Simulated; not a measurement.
SnS in space group Pnma (No. 62; Sn on 4c, S on 4c), DFT-LDA with PAW potentials, all energies at zero smearing, with the estimated change up to a 700 eV cutoff added, with one set of potentials and settings (totals compare only within such a set). Cell of 8 atoms (4 Sn, 4 S): -27000.363 eV.

| element | reference phase | E (eV/atom) |
|---|---|---|
| Sn | I4_1/amd, 2 atoms in the cell | -5879.5952 |
| S | Fddd, 32 atoms in the cell | -869.4936 |

Formation energy per atom, worked out: (-27000.363 − 4×(-5879.5952) − 4×(-869.4936))/8 = -0.501 eV/atom (-48 kJ per mol of atoms), at 0 K, without zero-point energy or fitted corrections.

Symmetry was held in the LDA relaxation. A crystal of weakly bound layers computed without a dispersion correction: the cell and the soft elastic constants depend strongly on that. The references are the lowest solids computed at this level, not always the standard phases. Scalar-relativistic: spin–orbit coupling is off unless named, which matters more the heavier the elements.

Potentials: the earlier of the program's two PAW sets. The files were generated under PBE; for other functionals the program regenerates the frozen cores, and for LDA and PBEsol the local potential too.
